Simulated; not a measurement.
ZrCd (space group P4/nmm)

```xyz
4
Lattice="3.1448 0.0000 0.0000 0.0000 3.1448 0.0000 0.0000 0.0000 8.8274" Properties=species:S:1:pos:R:3 pbc="T T T"
Zr     0.0000     1.5724     7.6882
Zr     1.5724     0.0000     1.1393
Cd     0.0000     1.5724     3.3834
Cd     1.5724     0.0000     5.4440
```

The slice is a (001) plane (indices of the conventional cell) through the point (0.000, 0.500, 0.383) (fractional), spanned by u = [100] and v = [010] in vectors of this cell: u (3.14 Å) and v (3.14 Å, at 90° to u). It covers one period; positions are fractions (u, v).

Computed with r2SCAN (plane waves to 500 eV, PAW, scalar-relativistic). k mesh 15×15×6. Inside the PAW spheres the values are not all-electron values, and peaks at nuclei hang on which shells count as valence. This structure of ZrCd comes from the Materials Project and wasn't matched to a measured cell, so whether it has been observed is unchecked. ZrCd is run without spin polarisation. ZrCd was relaxed with its symmetry unable to fall.

Three fields on this plane, each scaled to ten steps between its own extremes (0 low, 9 high; the total valence density on a logarithmic scale, the potential cut 8 eV below its top; x marks points blanked near nuclei; v = 0 in the bottom row):

Map A
```
|xxxxxxxxx01467776410xxxxxxxx|
|xxxxxxxxx01467776410xxxxxxxx|
|xxxxxxxxx02567776520xxxxxxxx|
|xxxxxxxx0035778775300xxxxxxx|
|xxxxxxxx0246788876420xxxxxxx|
|xxxxxxx004578888875400xxxxxx|
|xxxxxx00356788888765300xxxxx|
|xxxx000356788999887653000xxx|
|0000024567889999988765420000|
|0112345678899999998876543211|
|4445567788999999999887765544|
|6666778889999999999988877666|
|7777788899999999999998887777|
|7777888899999999999998888777|
|7777788899999999999998887777|
|6666778889999999999988877666|
|4445567788999999999887765544|
|0112345678899999998876543211|
|0000024567889999988765420000|
|xxxx000356788999887653000xxx|
|xxxxxx00356788888765300xxxxx|
|xxxxxxx004578888875400xxxxxx|
|xxxxxxxx0246788876420xxxxxxx|
|xxxxxxxx0035778775300xxxxxxx|
|xxxxxxxxx02567776520xxxxxxxx|
|xxxxxxxxx01467776410xxxxxxxx|
|xxxxxxxxx01467776410xxxxxxxx|
|xxxxxxxxx00467776400xxxxxxxx|
```

Map B
```
|xxxxxxxxx40025652004xxxxxxxx|
|xxxxxxxxx30035753003xxxxxxxx|
|xxxxxxxxx20136763102xxxxxxxx|
|xxxxxxxx5101478741015xxxxxxx|
|xxxxxxxx2003589853002xxxxxxx|
|xxxxxxx410146898641014xxxxxx|
|xxxxxx41013579997531014xxxxx|
|xxxx521012468999864210125xxx|
|4432100124678898876421001234|
|0000001346678888876643100000|
|0001134567777777777765431100|
|2233456788877666778887654332|
|5556788998876555678899887655|
|6677899999876555678999998776|
|5556788998876555678899887655|
|2233456788877666778887654332|
|0001134567777777777765431100|
|0000001346678888876643100000|
|4432100124678898876421001234|
|xxxx521012468999864210125xxx|
|xxxxxx41013579997531014xxxxx|
|xxxxxxx410146898641014xxxxxx|
|xxxxxxxx2003589853002xxxxxxx|
|xxxxxxxx5101478741015xxxxxxx|
|xxxxxxxxx20136763102xxxxxxxx|
|xxxxxxxxx30035753003xxxxxxxx|
|xxxxxxxxx40025652004xxxxxxxx|
|xxxxxxxxx40025652004xxxxxxxx|
```

Map C
```
|xxxxxxxxx97543334579xxxxxxxx|
|xxxxxxxxx96543334569xxxxxxxx|
|xxxxxxxxx86433333468xxxxxxxx|
|xxxxxxxx9754322234579xxxxxxx|
|xxxxxxxx8653322233568xxxxxxx|
|xxxxxxx975432222234579xxxxxx|
|xxxxxx97543221112234579xxxxx|
|xxxx987543221111122345789xxx|
|9998765432211101112234567899|
|7766554322110000011223455667|
|5554433221100000001122334455|
|4443332211000000000112233344|
|3333222111000000000111222333|
|3333222110000000000011222333|
|3333222111000000000111222333|
|4443332211000000000112233344|
|5554433221100000001122334455|
|7766554322110000011223455667|
|9998765432211101112234567899|
|xxxx987543221111122345789xxx|
|xxxxxx97543221112234579xxxxx|
|xxxxxxx975432222234579xxxxxx|
|xxxxxxxx8653322233568xxxxxxx|
|xxxxxxxx9754322234579xxxxxxx|
|xxxxxxxxx86433333468xxxxxxxx|
|xxxxxxxxx96543334569xxxxxxxx|
|xxxxxxxxx97543334579xxxxxxxx|
|xxxxxxxxx97543334579xxxxxxxx|
```

Q: Assign the maps to these fields: electron localisation function (ELF); valence electron density; electrostatic potential energy of an electron, from the cell's mean.

A: A is the electrostatic potential energy of an electron, from the cell's mean; B is the electron localisation function (ELF); C is the valence electron density.
